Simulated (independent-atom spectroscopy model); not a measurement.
# Angle-resolved photoemission from 2.7 nm BaTiO₃ on GaN

Model calculation of the angle-resolved photoelectron peak ratio of a uniform film on a substrate, with effective attenuation lengths from TPP-2M inelastic mean free paths (nominal band gaps) corrected for elastic scattering by the single-scattering albedo, Dirac-Hartree-Slater cross sections, magic-angle geometry in the dipole approximation. Angles are from the surface normal. Film BaTiO₃ (5.32 g/cm³) on GaN (6.15 g/cm³), photon energy 1486.7 eV, peaks Ba 3d5/2 (film) and Ga 2p3/2 (substrate).

Attenuation lengths: 1.25 nm for the film peak in the film, 0.760 nm for the substrate peak in the film and 0.707 nm in the substrate.

The ratio is R = R∞·[1 − exp(−d/(L_f cos θ))]/exp(−d/(L_s cos θ)), with L_f and L_s the first two lengths and R∞ = 0.6528 the ratio of the bulk signals, which holds the third.

```tsv
emission angle (°)	film/substrate ratio
0	20.2
10	21.4
20	25.8
30	36.2
40	63.5
45	94.6
50	159
```
